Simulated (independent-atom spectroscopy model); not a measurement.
BaSrErCu₃O₇: electron backscattering and penetration

Material: BaSrErCu₃O₇, density 6.71 g/cm³ (from a DFT-relaxed cell). Monte Carlo simulation with 6000 electron tracks, free-atom Dirac elastic cross sections and the Joy-Luo stopping power; no straggling, secondaries or channelling.

Beam tilt 60° from the normal.

| beam (keV) | backscatter coefficient | mean exit energy / beam energy | depth holding 99 % of tracks (nm) | median deposition depth (nm) | radius holding 90 % of exits (nm) |
| --- | --- | --- | --- | --- | --- |
| 10 | 0.52 | 0.78 | 400 | 100 | 240 |
| 15 | 0.53 | 0.79 | 760 | 200 | 480 |
| 30 | 0.54 | 0.80 | 2500 | 660 | 1500 |

Run: 1.0 s of CPU time on 1 thread of Intel(R) Xeon(R) Processor @ 2.60GHz (shared host), peak memory 0.87 GiB.
